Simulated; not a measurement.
Fe3Pt2 and its competing phases

The calculation used DFT PBE, scalar-relativistic, plane waves, PAW. All cells share a 420 eV cutoff and Γ-centred k meshes spaced at most about 0.3 Å⁻¹ (about 0.25 or finer for metals, 2π included). Spin is collinear.

The zero of energy is the elements' standard structures at the same level; no fitted shifts are applied.

Temperature and zero-point effects are left out. These runs have no spin–orbit coupling, which can matter for Pt. Another magnetic order may lie lower.

The competitors are the elements and 4 reference phases of this chemical system (from databases or known types: Fe2Pt, Fe3Pt, FePt, FePt3), relaxed at the same level; other known phases may be missing.

The candidate was reached from: Fe and Pt ordered on fcc sites.

```cif
data_structure
_symmetry_space_group_name_H-M 'I4/mmm'
_symmetry_Int_Tables_number 139
_cell_length_a 2.7123
_cell_length_b 2.7123
_cell_length_c 18.6303
_cell_angle_alpha 90.000
_cell_angle_beta 90.000
_cell_angle_gamma 90.000
_cell_volume 137.06
loop_
_atom_site_label
_atom_site_type_symbol
_atom_site_symmetry_multiplicity
_atom_site_Wyckoff_symbol
_atom_site_fract_x
_atom_site_fract_y
_atom_site_fract_z
_atom_site_occupancy
Fe1 Fe 2 a 0.00000 0.00000 0.00000 1
Fe2 Fe 4 e 0.00000 0.00000 0.20276 1
Pt1 Pt 4 e 0.50000 0.50000 0.10235 1
```

Task: Where does it stand against these competitors?

Result: Not stable. Its formation energy is -0.146 eV/atom. The lowest competing mixture at this composition is this:

```csv
phase,space group,source,share of atoms,ΔE_f (eV/atom)
Fe,-,element,0.2000,-0.0018
FePt,P4/mmm (No. 123),COD,0.8000,-0.229
```

The lowest database cell of Fe (-0.0018) lies slightly below the reference, hence the non-zero entry.

The mixture lies at -0.184 eV/atom, and the candidate lies 38 meV/atom above it. The candidate matches no cell in the subsets of the Crystallography Open Database and the Materials Project at hand. Such a margin is small enough for a metastable phase. Whether it is a true minimum wasn't tested by phonons. It carries parallel moments up to 2.9 μB.
